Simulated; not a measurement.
## Bands of CmBi

```xyz
2
Lattice="0.0000 3.1640 3.1640 3.1640 0.0000 3.1640 3.1640 3.1640 0.0000" Properties=species:S:1:pos:R:3 pbc="T T T"
Cm    3.1640    3.1640    3.1640
Bi    0.0000    0.0000    0.0000
```

Atoms are numbered in the order listed.

The conventional cell has a = 6.328 Å, b = 6.328 Å, c = 6.328 Å, α = 90.00°, β = 90.00°, γ = 90.00°. Cm (atom 1) has 6 Bi at 3.16 Å as nearest neighbours. Bi (atom 2) is surrounded by 6 Cm at 3.16 Å.

The cell is COD entry 1527406, as deposited and not checked against the literature; nothing was relaxed.

Semilocal functionals without a Hubbard term describe localised f shells poorly; where the shell is localised, the real material differs.

Runs of this kind can end on a higher state of the open shell or of the magnetic order, so this needn't be the ground state of the method.

Level of theory: DFT, PBE, all-electron LAPW, Dirac equation with spin-orbit coupling.

Settings: a Γ-centred 9×9×9 k mesh, Fermi–Dirac smearing of 0.03 eV, basis error target 0.25 meV/atom, spin-polarised from start moments Cm1 7 μB, magnetisation along z, ending with a spin moment of 6.64 μB in the cell.

Points in fractions of the reciprocal vectors of this cell: Γ (0, 0, 0), X (0.5, 0, 0.5), U (0.625, 0.25, 0.625), K (0.375, 0.375, 0.75), L (0.5, 0.5, 0.5), W (0.5, 0.25, 0.75). The path joins them by straight lines in the order Γ–X–U–K–Γ–L–W–X; legs that retrace an earlier one aren't tabulated. Energies are in eV from the Fermi level.

Question: List the levels at U between -5 and 2 eV.

Answer: -3.73, -3.66, -3.53, -3.32, -3.28, -3.13, -2.95, -2.70, -2.61, -2.43, -2.36, -1.42, -1.28, 0.13, 0.27, 0.47, 0.58, 0.60, 0.83, 1.12, 1.16, 1.70.

Question: List the levels at Γ between -5 and 2 eV.

Answer: -3.75, -3.53, -3.52, -3.48, -3.02, -2.76, -2.72, -1.64, -1.24, -0.47, 0.26, 0.55, 0.64 (×2), 0.73, 0.76, 0.83, 0.97, 1.23, 1.33, 1.60, 1.62, 1.71, 1.77 (×2).

Question: List the levels at L between -5 and 2 eV.

Answer: -4.73, -3.63, -3.52, -3.36, -3.18, -2.99, -2.74, -2.59, -2.48, -2.40, -1.84, -1.62, 0.14, 0.32, 0.44, 0.66, 0.83, 1.03, 1.19.

Question: What is the band gap?

Answer: none: bands cross the Fermi level, a metal.

Cost: the run behind this (2 atoms in its input) took 13 min on one thread (processor not recorded). The program was a development build.
